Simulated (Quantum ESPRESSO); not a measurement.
```xyz
4
Lattice="2.5220 -1.5656 0.0000 2.5220 1.5656 0.0000 -2.5017 0.0000 4.1595" Properties=species:S:1:pos:R:3 pbc="T T T"
Li     0.0000     0.0000     0.0000
H     -1.2508     0.0000     2.0798
F     -0.8219     0.0000     3.1365
F      3.3643     0.0000     1.0230
```
The cell was made here from a computed Materials Project entry: strained by +2 % along the unique axis and by -1 % across it, atoms relaxed (PBE without dispersion, pw.x of a modified build of Quantum ESPRESSO, symmetry kept). The parent is LiHF2 in C2/m; whether this form has been observed was not checked. Stability against distortions was not tested.

A lattice sum over point charges, one formal value an element (Li +1, H +1, F -1), with no Sternheimer factor, costs far less than a self-consistent run. Taken along the main axis of each site's self-consistent tensor, it gives:

| site | V along that axis, point charges (a.u.) |
|---|---|
| H (atom 2) | -0.377 |
| F (atoms 3, 4) | 0.166 |

Question: How do the values of PBE PAW (JTH datasets; density from pw.x of Quantum ESPRESSO, gradients reconstructed from it by a script) compare?

Answer: 
```json
[
 {"site": "H", "Vzz, PAW (a.u.)": "0.086", "PAW over point charges": "-0.2"},
 {"site": "F", "Vzz, PAW (a.u.)": "1.062", "PAW over point charges": "6.4"}
]
```
Along that axis the sign differs on H.  Cores are frozen. Against all-electron runs on small test molecules, this scheme's |Vzz| missed by −3 to +1 % on H, −6 to +4 % (−29 % in KF) on F.
